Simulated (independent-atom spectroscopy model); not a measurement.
## Microprobe k-ratios of CeSi₂Pd₂

Material: CeSi₂Pd₂, density 7.645 g/cm³ (from a DFT-relaxed cell). k-ratios are calculated against notional pure-element standards by Monte Carlo with 8000 tracks; absorption is included, secondary fluorescence is not, and H to Be give no line.

Beam 15 keV at normal incidence, take-off angle 40°.

| line | mass share (%) | k-ratio | k / mass fraction | escaping fraction | mean depth (nm) |
| --- | --- | --- | --- | --- | --- |
| Ce Lα | 34.3 | 0.300 | 0.88 | 0.89 | 190 |
| Si Kα | 13.7 | 0.110 | 0.80 | 0.59 | 230 |
| Pd Lα | 52.0 | 0.478 | 0.92 | 0.82 | 210 |

Run: 0.77 s of CPU time on 1 thread of Intel(R) Xeon(R) Processor @ 2.60GHz (shared host), peak memory 0.87 GiB. The time includes the standards where they had not yet been cached.
